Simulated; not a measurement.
In$_{3}$Se: a faulty run and its cure

Someone meant to compute In$_{3}$Se with PBEsol, plane waves and PAW and wrote this input.

```yaml
crystal:
  lattice:
    - [4.803758, 0.0, 0.0]
    - [0.0, 4.803758, 0.0]
    - [0.0, 0.0, 4.803758]
  atoms:
    - { symbol: In, position: [0.0180480652, 0.5277222187, 0.5121845692] }
    - { symbol: In, position: [0.5808762711, 0.0184870156, 0.4500243308] }
    - { symbol: In, position: [0.521731057, 0.5237231544, -0.0159734272] }
    - { symbol: Se, position: [0.0259314546, 0.0070137611, 0.0111618403] }
basis:
  ecutwfc: 420
kpoints:
  mp_grid: { grid: [4, 4, 4] }
hamiltonian:
  xc: pbesol
scf:
  occupations: { method: gaussian, width: 0.1 }
output:
  forces: true
  stress: true
  eigenvalues: true
relax:
  adjacent_minimum: "off"
  f_tol: 0.005
  max_steps: 1
  cell: { stress_tol: 0.05 }
```

Command:

```bash
dft run input.yaml --threads 1 --pin off --max-ram 2560MiB --backend cpu --events-out ev --progress --plain --runs-dir out
```

Output, shortened (HF is the Harris–Foulkes energy, dr2 the density residual in eV):

```text
Crystal: 4 atoms, lattice volume = 110.852 Å³
Basis set: ecut = 420 eV, 2109 PW (Γ), exchange–correlation on 72×72×72 points (8 copies of the dense FFT grid, shifted against one another)
Bands: 33, of which v1, the nominal top of the filled ones, is band 28 counted from 1 (27 counted from 0)
Symmetry: 1 space group operations
Space group: P1 (ITA 1), of the structure as read, at distance tolerance 4.8e-5 Å
k-points: 36 of 64 (time reversal used)
PAW frozen core: In, regenerated for the run's functional, and the local potential with it (the file was generated under x = pbe(κ = 0.804, μ = 0.2195), c = pbe(β = 0.0667))
PAW frozen core: Se, regenerated for the run's functional, and the local potential with it (the file was generated under x = pbe(κ = 0.804, μ = 0.2195), c = pbe(β = 0.0667))
Initial density: superposition of atomic densities, corrected by the library's trained network
SCF iter   1: HF=-22000.699180 eV  Δρ=3.07e-3  dr2=1.88e-2
SCF iter   2: HF=-22000.690964 eV  Δρ=1.70e-3  dr2=5.98e-3
SCF iter   3: HF=-22000.689360 eV  Δρ=5.89e-4  dr2=8.92e-4
SCF iter   4: HF=-22000.689140 eV  Δρ=3.23e-4  dr2=3.02e-4
   ...
SCF iter   9: HF=-22000.689031 eV  Δρ=9.53e-7  dr2=1.30e-9
SCF iter  10: HF=-22000.689031 eV  Δρ=2.73e-7  dr2=1.04e-10
SCF iter  11: F=-22000.689031 eV  HF=-22000.689031 eV  Δρ=6.90e-8  dr2=6.45e-12
SCF 1 converged in 11 iterations: F = -22000.689031 eV  dr2 = 6.45e-12
relax step   1: F+E_penalty+E_count = -22000.68903144 eV  Δ(F+E_penalty+E_count) = +0.000e0 eV  max|allowed force component| = 3.248e-1 eV/Å  Δτ_max = 0.0000 Å  P = -2.109 GPa  Ω = 110.852 Å³  (11 SCF iters, accepted)
Step failed. What follows is not a result of the run: it is the report of the last solve that finished, which converged after 11 SCF iterations.
Free energy (F): -22000.689031 eV
E sigma→0 (E₀):  -22000.684365 eV
Entropy (-TS):   -0.009333 eV (-2.333 meV/atom)
Fermi energy:    8.874784 eV
--- Forces (eV/Å), atoms counted from 1 ---
  atom   1  In     0.32476831    -0.05833016    -0.00725478
  atom   2  In    -0.27466140     0.10685864     0.11274380
  atom   3  In    -0.13211714    -0.04311452    -0.06699591
  atom   4  Se     0.08201101    -0.00541394    -0.03849341
--- Stress (GPa, compression-positive) ---
       -2.116746      -0.133266      -0.128786
       -0.133266      -1.979902       0.116309
       -0.128786       0.116309      -2.229638
  P = ⅓ Tr σ = -2.1088 GPa (-21.088 kbar)
```

**Question.** What is wrong, and how is it cured?

**Answer.** The fault is a relaxation cut at too few steps. Forces or stress still stood over their tolerances at the last step allowed. The cure is more steps.

The change to the input:

```diff
 relax:
-  max_steps: 1
+  max_steps: 100
```

The mended run converges, with a pressure of 0.01 GPa, a largest force of 0.004 eV/Å, no gap.

The mended run took 10 min on 1 thread of Arm Neoverse V1, on a shared host, peak memory 0.4 GiB.